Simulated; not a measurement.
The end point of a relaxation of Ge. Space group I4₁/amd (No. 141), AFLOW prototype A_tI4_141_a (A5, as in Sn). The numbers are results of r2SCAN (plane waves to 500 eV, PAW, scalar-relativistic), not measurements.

```xyz
2
Lattice="-2.5649 2.5649 1.4182 2.5649 -2.5649 1.4182 2.5649 2.5649 -1.4182" Properties=species:S:1:pos:R:3 pbc="T T T"
Ge     0.0000     2.5649     0.7091
Ge     0.0000     0.0000     0.0000
```

- Volume per atom: 18.66 Å³
- Band gap: zero (metallic)
- Density of states at the Fermi level: about 0.41 states/eV/atom (0.05 eV Fermi–Dirac broadening, 19×19×19 k-mesh)
- Shortest distances: Ge–Ge 2.66 Å
- k-mesh: 19×19×19

Band energies at high-symmetry points (eV from the Fermi level; labels of this space group; no spin-orbit coupling), from −5 eV up to 3.5 eV:

```tsv
point	energies
Γ	-3.89 -2.41 -2.41
X	0.69 0.69 2.37 2.37
M	–
Z	-3.88 -3.83 -3.83
Z0	-3.88 -3.83 -3.83
P	-4.50 -4.50
N	-2.62 -2.08 -1.55 2.80
```

No spin polarisation in the result.

The run could not lose the symmetry of its start.

All atoms sit on sites fixed by symmetry, so only the cell could relax.

The relaxed structure has the type that Ge is known to take under pressure; here it was relaxed at zero pressure, from a generated start.
